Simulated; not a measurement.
MgAl₂O₄:
```cif
data_Al4Mg2O8
_chemical_formula_sum 'Mg2 Al4 O8'
_space_group_name_H-M_alt 'P 1'
_space_group_IT_number 1
_cell_length_a 5.73115
_cell_length_b 5.73115
_cell_length_c 5.73115
_cell_angle_alpha 60.000
_cell_angle_beta 60.000
_cell_angle_gamma 60.000
loop_
_space_group_symop_operation_xyz
  'x, y, z'
loop_
_atom_site_label
_atom_site_type_symbol
_atom_site_fract_x
_atom_site_fract_y
_atom_site_fract_z
_atom_site_occupancy
Mg1 Mg 0.75000 0.75000 0.75000 1
Mg2 Mg 0.50000 0.50000 0.50000 1
Al1 Al 0.62500 0.12500 0.12500 1
Al2 Al 0.12500 0.12500 0.62500 1
Al3 Al 0.12500 0.62500 0.12500 1
Al4 Al 0.12500 0.12500 0.12500 1
O1 O 0.36145 0.36145 0.36145 1
O2 O 0.33435 0.88855 0.88855 1
O3 O 0.36145 0.36145 0.91565 1
O4 O 0.88855 0.33435 0.88855 1
O5 O 0.91565 0.36145 0.36145 1
O6 O 0.88855 0.88855 0.88855 1
O7 O 0.36145 0.91565 0.36145 1
O8 O 0.88855 0.88855 0.33435 1
```

Relaxed with PBEsol.

**Question.** Give the optical modes at the zone centre with their infrared activity from DFPT, DFT-PBEsol with PAW potentials.

**Answer.** Transverse frequencies, without the LO–TO term; a row sums one degenerate level.

| ω (cm⁻¹) | degeneracy | IR ((D/Å)²/amu) | activity |
|---|---|---|---|
| 254 | 3 | 0.00 | IR-inactive |
| 295 | 3 | 5.57 | IR |
| 304 | 3 | 0.00 | IR-inactive |
| 335 | 3 | 0.00 | IR-inactive |
| 385 | 2 | 0.00 | IR-inactive |
| 395 | 2 | 0.00 | IR-inactive |
| 449 | 3 | 0.00 | IR-inactive |
| 469 | 3 | 175.05 | IR |
| 542 | 3 | 0.00 | IR-inactive |
| 567 | 3 | 1.53 | IR |
| 580 | 2 | 0.00 | IR-inactive |
| 646 | 1 | 0.00 | IR-inactive |
| 648 | 3 | 0.00 | IR-inactive |
| 661 | 3 | 48.17 | IR |
| 727 | 1 | 0.00 | IR-inactive |
| 742 | 1 | 0.00 | IR-inactive |

**Question.** How high does the top mode go among those that the LO–TO term moves?

**Answer.** 828 cm⁻¹ for q along x.

Space group Fd-3m (spinel). The cell was relaxed with PBEsol under the symmetry of its start; phonons on a q-mesh show no instability.

Potentials: the earlier of the program's two PAW sets. The files were generated under PBE; for other functionals the program regenerates the frozen cores, and for LDA and PBEsol the local potential too.
